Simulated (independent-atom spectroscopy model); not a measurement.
**X-ray reflectivity of CeO₂ / Sn / InP**

Calculated: specular X-ray reflectivity by Parratt recursion with Névot-Croce roughness and Henke factors; no beam divergence or background; θ is the grazing angle of incidence, not 2θ. Photon energy 8047.8 eV; layers from the top.

| layer | density (g/cm³) | thickness (nm) | roughness of its top (nm) |
| --- | --- | --- | --- |
| CeO₂ | 6.51 | 21.8 | 0.51 |
| Sn | 6.43 | 18.7 | 0.14 |
| InP | 4.81 | substrate | 0.89 |

(θ (°), log₁₀ R): (0.070, -0.03), (0.090, -0.03), (0.110, -0.04), (0.130, -0.05), (0.150, -0.06), (0.170, -0.07), (0.190, -0.08), (0.210, -0.10), (0.230, -0.11), (0.250, -0.13), (0.270, -0.16), (0.290, -0.19), (0.310, -0.25), (0.330, -0.37), (0.350, -0.57), (0.370, -0.75), (0.390, -0.97), (0.410, -1.17), (0.430, -1.23), (0.450, -1.38), (0.470, -1.56), (0.490, -1.60), (0.510, -1.64), (0.530, -1.80), (0.550, -2.00), (0.570, -2.02), (0.590, -1.99), (0.610, -2.08), (0.630, -2.24), (0.650, -2.33), (0.670, -2.31), (0.690, -2.33), (0.710, -2.47), (0.730, -2.64), (0.750, -2.67), (0.770, -2.61), (0.790, -2.62), (0.810, -2.73), (0.830, -2.87), (0.850, -2.91), (0.870, -2.88), (0.890, -2.91), (0.910, -3.04), (0.930, -3.18), (0.950, -3.18), (0.970, -3.12), (0.990, -3.12), (1.010, -3.21), (1.030, -3.35), (1.050, -3.40)

The reflectivity stays below one half from 0.33° on. Away from its ends the grid shows 5 minima deeper than 0.02 in log₁₀ R, and log₁₀ R is -3.4 at 1.05°.
